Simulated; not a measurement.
Starting cell, ZrSiS (space group P4/nmm):

```xyz
12
Lattice="6.9968 0.0000 0.0000 3.4984 3.4984 0.0000 0.0000 0.0000 7.9735" Properties=species:S:1:pos:R:3 pbc="T T T"
Zr     6.9968     1.7492     5.8095
Zr     3.4984     1.7492     5.8095
Zr     1.7492     0.0000     2.1641
Zr     5.2476     0.0000     2.1641
Si     0.0000     0.0000     0.0000
Si     3.4984     0.0000     0.0000
Si     8.7461     1.7492     0.0000
Si     5.2476     1.7492     0.0000
S      1.7492     0.0000     4.9459
S      5.2476     0.0000     4.9459
S      6.9968     1.7492     3.0277
S      3.4984     1.7492     3.0277
```

A phonon eigenvector at M = (0.5, 0.5, 0.0) is frozen into this cell: atom i moves by Q times the vector below, so Q is the largest atomic displacement, in Å. The cell is held. It is one choice among 2 degenerate patterns. (q is in reciprocal vectors of the primitive cell; the cell shown is doubled to hold the pattern.)

```json
[
 {"atom": "Zr1", "x": "0.995", "y": "0.101", "z": "0.000"},
 {"atom": "Zr2", "x": "-0.995", "y": "-0.101", "z": "0.000"},
 {"atom": "Zr3", "x": "-0.101", "y": "-0.995", "z": "0.000"},
 {"atom": "Zr4", "x": "0.101", "y": "0.995", "z": "0.000"},
 {"atom": "Si5", "x": "0.000", "y": "0.000", "z": "-0.045"},
 {"atom": "Si6", "x": "0.000", "y": "0.000", "z": "0.045"},
 {"atom": "Si7", "x": "0.000", "y": "0.000", "z": "0.442"},
 {"atom": "Si8", "x": "0.000", "y": "0.000", "z": "-0.442"},
 {"atom": "S9", "x": "-0.084", "y": "-0.829", "z": "0.000"},
 {"atom": "S10", "x": "0.084", "y": "0.829", "z": "0.000"},
 {"atom": "S11", "x": "0.829", "y": "0.084", "z": "0.000"},
 {"atom": "S12", "x": "-0.829", "y": "-0.084", "z": "0.000"}
]
```

These are LDA (plane waves to 420 eV, PAW, scalar-relativistic) values and carry that method's errors. k mesh 13×13×6 (Γ-centred), Fermi-Dirac smearing 0.05 eV. The energy includes the smearing's −TS. Stress and pressure are positive under compression. With partly filled bands, energies and forces of such displacements shift with the k mesh and the smearing. The PAW data are the program's earlier set. ZrSiS is run without spin polarisation. ZrSiS was relaxed with its symmetry unable to fall. The zero of ΔE is the undisplaced structure.

| Q (Å) | ΔE (meV/cell) | P (GPa) |
|---|---|---|
| -0.180 | ? | 0.6 |
| -0.150 | ? | 0.4 |
| -0.120 | ? | 0.3 |
| -0.090 | 194 | 0.1 |
| -0.060 | 86 | 0.1 |
| -0.030 | 22 | 0.0 |
| 0.000 | 0 | 0.0 |
| 0.030 | 22 | 0.0 |
| 0.060 | 86 | 0.1 |
| 0.090 | 194 | 0.1 |
| 0.120 | ? | 0.3 |
| 0.150 | ? | 0.4 |
| 0.180 | ? | 0.6 |

Question: What belongs in the gaps?

Answer: 
- -0.180, ΔE (meV/cell): 775
- -0.150, ΔE (meV/cell): 539
- -0.120, ΔE (meV/cell): 345
- 0.120, ΔE (meV/cell): 345
- 0.150, ΔE (meV/cell): 539
- 0.180, ΔE (meV/cell): 775

(A displaced cell: forces are minus the slopes of the energy, force constants its curvatures, and phonons follow from these.)
